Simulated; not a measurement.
Problem. Gd (hcp (Mg type), P6_3/mmc) is relaxed with the unnamed program at the PBE+D3(BJ) level (PAW). What lattice parameters of the conventional cell result?

Solution. a = 3.540 Å, c = 5.658 Å.

These are the values of the symmetrised cell.

Its a lies over 2 % below tabulated measurements, though the 4f shell keeps about seven electrons per atom, so this is no change of valence.

The PBE+D3(BJ) relaxation kept the symmetry of its start, as lowered by the spin order. Magnetic state: antiferromagnetic, chosen from 5 collinear starts compared on coarse meshes (ties went to the first, and starts can fall back to one state), not a proven ground state. Textbook magnetic order: ferromagnetic. The 4f shell is in the valence, and the state reached may lie above the lowest one. No Hubbard U is applied. The pairwise dispersion correction was not fitted to metals. Point labels and valley counts follow the cell and symmetry of the run, lower than the named group. Axis ratios of metals converge slowly with the k-mesh, so a and c are less sure than the volume. Scalar-relativistic: spin–orbit coupling is off unless named, which matters more the heavier the elements.

Potentials: the earlier of the program's two PAW sets.
